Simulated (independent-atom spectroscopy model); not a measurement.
**Angle-resolved photoemission from 0.41 nm Ni on InP**

Calculated: angle-resolved photoelectron peak ratio of a uniform film on a substrate, with effective attenuation lengths from TPP-2M inelastic mean free paths (nominal band gaps) corrected for elastic scattering by the single-scattering albedo, Dirac-Hartree-Slater cross sections, magic-angle geometry in the dipole approximation. Angles are from the surface normal. Film Ni (7.87 g/cm³) on InP (4.81 g/cm³), photon energy 5414.7 eV, peaks Ni 2s (film) and In 2p3/2 (substrate).

Attenuation lengths: 4.77 nm for the film peak in the film, 2.03 nm for the substrate peak in the film and 2.98 nm in the substrate.

The ratio is R = R∞·[1 − exp(−d/(L_f cos θ))]/exp(−d/(L_s cos θ)), with L_f and L_s the first two lengths and R∞ = 0.6965 the ratio of the bulk signals, which holds the third.

```csv
emission angle (°),film/substrate ratio
0,0.0702
10,0.0715
20,0.0755
30,0.0831
40,0.0963
45,0.106
50,0.119
55,0.138
```
